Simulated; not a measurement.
LaBr2:
```
LaBr2
1.0
    4.11078     0.00000     0.00000
   -2.05539     3.56004     0.00000
    0.00000     0.00000    14.07548
La Br
2 4
Cartesian
  0.00000   0.00000  10.55661
  0.00000   0.00000   3.51887
  0.00000   2.37336   1.59389
  2.05539   1.18668  12.48159
  2.05539   1.18668   8.63163
  0.00000   2.37336   5.44385
```
The run started spin-polarised and ended ferromagnetic.

Relaxed with r²SCAN+D4.

**Question.** Map the electron localisation function on the plane through (0.000, 0.000, 0.750) spanned by u = [0, 0, 1] and v = [1, -1, 0] in lattice vectors, from r²SCAN+D4 (plane waves, PAW).

**Answer.** x is the fraction of u, y of v (the angle between them is 90°; rows are the nearest grid lines); atoms in the plane: La at (0.00, 0.00), La at (0.50, 0.00), Br at (0.36, 0.33), Br at (0.14, 0.67), Br at (0.86, 0.67), Br at (0.64, 0.33).
```
| :@%:           :%@::@%:           :%@: |
|-#@#.           .#@**@#.           .#@#-|
|%@@+ ...         +%%%%+         ... +@@%|
|%%=.-###+.        =%%=        .+###-.=%%|
|+-.:#%@%#-        :**:        -#%@%#:.-+|
|  -%@@@@@#.       .--.       .#@@@@@%-  |
| .*@@#%@@%:      .-++-.      :%@@%#@@*. |
| -%@+  #@%+      :*@@*:      +%@#  +@%- |
| -%@+  #@%=      :*@@*:      =%@#  +@%- |
| :#@%.:%@%-      :+%%+:      -%@%:.%@#: |
| .+%@@@@@*   -==-::==::-==-   *@@@@@%+. |
| .=#@@@@%-  -*##*-::::-*##*-  -%@@@@#=. |
|-::-*##*-  -%@@@@#=..=#@@@@%-  -*##*-::-|
|+=::-==-   *@@@@@%+..+%@@@@@*   -==-::=+|
|%%+:      -%@%:.%@#::#@%.:%@%-      :+%%|
|@@*:      =%@#  +@%--%@+  #@%=      :*@@|
|@@*:      +%@#  +@%--%@+  #@%+      :*@@|
|*+-.      :%@@%#@@*..*@@#%@@%:      .-+*|
|+-.       .#@@@@@%-  -%@@@@@#.       .-+|
|#*:        -#%@%#:.--.:#%@%#-        :*#|
|@%=        .+###-.=%%=.-###+.        =%@|
|%%%+         ... +@@@@+ ...         +%%%|
|-*@#.           .#@##@#.           .#@*-|
| :@%:           :%@::@%:           :%@: |
```
Scale: ten equal steps from 0.001 (start of ' ') to 0.903 (end of '@'), in the order ' .:-=+*#%@'; x runs from 0.000 to 1.00, y from 0.000 (bottom) to 1.00 (top).

The density is the valence pseudo-density with augmentation charge, so density and ELF within about 1 Å of a nucleus are not all-electron values.

Space group P6_3/mmc. The workflow started from a Materials Project entry (that database holds measured and hypothetical structures alike); the Crystallography Open Database files this formula in space group No. 194, but the cells were not matched. Whether it is the stable phase at ambient conditions was not checked. The cell was relaxed with r²SCAN+D4 under the symmetry of its start; whether a distortion lowers the energy is not shown. The final state is ferromagnetic, chosen from 2 collinear starts compared on coarse meshes (ties went to the first, and starts can fall back to one state), not a proven ground state. Other orbital occupations within this spin state were not tried. No Hubbard U is applied. Spin–orbit coupling is left out wherever it is not named.

Potentials: the later of the program's two PAW sets.
